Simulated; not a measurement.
# FrF (zincblende structure)

The computed numbers are results of PBE, scalar-relativistic (no spin polarisation) in a plane-wave PAW code at 600 eV, 6×6×6 k-mesh, Gaussian smearing of 0.05 eV; PAW files: the program's generated set soft_2.

```
CELL_PARAMETERS angstrom
0.00000 3.40312 3.40312
3.40312 0.00000 3.40312
6.80623 6.80623 0.00000
ATOMIC_POSITIONS crystal
Fr 0.00000 0.00000 0.00000
F 0.25000 0.25000 0.12500
Fr 0.00000 0.00000 0.50000
F 0.25000 0.25000 0.62500
```

The structure was built from a prototype; whether the compound forms in it isn't claimed.

The cell above (space group F-43m at a tolerance of 0.05 Å) comes from a relaxation within its symmetry on a finer mesh. All atoms were then moved at random (spread 0.15 Å) and the cell was relaxed without symmetry at fixed volume.

Q: Is the structure a local minimum under this test?

A: It returns: the energy ends within 0.1 meV/atom of the undisturbed cell and space group F-43m is found again (tolerance 0.05 Å). The test covers only distortions that fit this cell.

For elements this heavy, spin–orbit coupling would shift levels and gaps; it isn't included here.

Wall time of the runs with 4 atoms in the input, where recorded: PBE single point, 19 s; PBE fixed-volume relaxation, 4.4 min. They ran on 2 threads (processor not recorded). The times give a sense of scale, and aren't a controlled comparison. The program was a development build.
